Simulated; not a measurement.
How fast do states decay in the gap?

Screening note. For a tunnel junction or a leaky gate film, the slowest evanescent state at the electrodes' Fermi level sets the resistance.

The reference row is α-quartz SiO2. The Fermi level is put at mid-gap. Of the planes computed for each crystal, the one with the slowest decay is listed. Wanted: the thickness for 8 decades of attenuation, and how many decades a 1.5 nm film gains over the reference.

### Data

Computed with a plane-wave PAW program, with an older set of its potentials. plane, in the cell as filed, gap, decay constant k, slowest state: r²SCAN, complex band structure, on cells taken as filed or relaxed beforehand.

The figures follow from the printed values by these rules: decades per nm = 2k × 10 Å/ln 10 = 8.686 k; thickness = 8/(decades per nm); extra decades of a 1.5 nm film = 1.5 × (row − reference).

| crystal | plane, in the cell as filed | gap on the mesh (eV) | k at mid-gap (1/Å) | planes computed | slowest state | decades per nm | thickness (nm) | decades beyond the reference |
|---|---|---|---|---|---|---|---|---|
| Cs2PtC2 (P-3m1, hP5) | (001) | 1.33 | 0.113 | 2 | off Γ | 0.982 | 8.15 | −5.0 |
| Li2O2 (P6₃/mmc, hP8) | (001) | 2.77 | 0.336 | 4 | at Γ | 2.918 | 2.74 | −2.1 |
| YH3O3 (P6₃/m, hP14) | (001) | 4.36 | 0.379 | 3 | at Γ | 3.292 | 2.43 | −1.5 |
| Sr3Sc2Cu2S2O5 (I4/mmm, tI28) | (001) | 2.16 | 0.243 | 1 | at Γ | 2.111 | 3.79 | −3.3 |
| α-quartz SiO2, reference | (111) | 6.61 | 0.496 | 2 | at Γ | 4.308 | 1.86 | 0.0 |

Not checked to be the ambient phase: Cs2PtC2 (P-3m1, hP5); Li2O2 (P6₃/mmc, hP8); YH3O3 (P6₃/m, hP14); Sr3Sc2Cu2S2O5 (I4/mmm, tI28). Cells under pressure at the level used (negative: too large): YH3O3 (P6₃/m, hP14) −4 GPa, Sr3Sc2Cu2S2O5 (I4/mmm, tI28) −2 GPa. Spin–orbit coupling is left out unless named; no shift is given for Cs2PtC2 (P-3m1, hP5), YH3O3 (P6₃/m, hP14), Sr3Sc2Cu2S2O5 (I4/mmm, tI28).

### Worked example

Worked for YH3O3 (P6₃/m, hP14):

decades per nm: 8.686 × 0.379 = 3.292; thickness: 8/3.292 = 2.43 nm; decades beyond the reference: 1.5 × (3.292 − 4.308) = −1.5.

### Result

By decades per nm (highest first): α-quartz SiO2 (4.308 ± 0.26), YH3O3 (P6₃/m, hP14) (3.292 ± 0.20), Li2O2 (P6₃/mmc, hP8) (2.918 ± 0.18), Sr3Sc2Cu2S2O5 (I4/mmm, tI28) (2.111 ± 0.13), Cs2PtC2 (P-3m1, hP5) (0.982 ± 0.059). The ± follows from allowances picked for this note (decay constant k 6 %), carried to first order and added in quadrature; ≈ joins neighbours closer than their two ± added in quadrature. On this figure 0 of 4 candidates do clearly better than the reference.

### Caveats

The gaps are the functional's own, as a rule smaller than measured ones, and k shrinks with them; planes not computed could decay more slowly; interface matching and symmetry filtering by the electrodes are not included. Where several phases of a formula are at hand, those over 0.1 eV/atom above the lowest were not drawn (by r²SCAN where it compared them, else by the largest value; a layered or molecular lowest phase counts only with a dispersion term); other phases could lie lower still. Crystals of Pb, Bi, Tl or Hg, those whose gap spin–orbit coupling moves by over 0.3 eV, and those of Te, I or Sb with no such test at hand were not drawn. Rows were sampled with a lean to familiar crystals, related or not, whatever their agreement with measurement; tables with many equal figures were not kept. Limits of the draw: gap over 1 eV, no van der Waals layered crystals (Sr3Sc2Cu2S2O5 does stack oxide and Cu2S2 layers, and only the plane parallel to them was computed), primitive or conventional cells alone; no unfamiliar magnets, and cubic perovskites only if shown or known to be stable. As a rule kept out of such tables: 4f compounds, open-shell compounds run without a Hubbard term, cells found unstable in the tests at hand, cells close to a higher symmetry, and runs set to a pressure or over 12 % in volume from the crystal's fullest run.
